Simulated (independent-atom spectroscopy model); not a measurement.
**Ion backscattering of LaCu₃Ru₄O₁₂**

Material: LaCu₃Ru₄O₁₂, density 7.157 g/cm³ (from a DFT-relaxed cell). Simulated ion backscattering from a thin film (Rutherford cross sections with L'Ecuyer screening, mean atomic weights, no energy loss or resonances); ideal resolution, and atoms about as light as the ion give no peak.

Conditions: 2 MeV ⁴He ions, scattering angle 170°.

```csv
energy (keV),assignment,relative intensity,kinematic factor,cross section (b/sr)
725,O,8.8,0.3625,0.0741
1557,Cu,32.5,0.7785,1.09
1709,Ru,100.0,0.8545,2.52
1784,La,41.9,0.8919,4.22
```

Question: How do the shares of the listed intensity compare with the atomic fractions?

Answer: Ru: 54.6 % of the intensity, 20.0 % of the atoms; La: 22.9 % of the intensity, 5.0 % of the atoms; Cu: 17.8 % of the intensity, 15.0 % of the atoms; O: 4.8 % of the intensity, 60.0 % of the atoms. The Rutherford cross section grows roughly as Z².
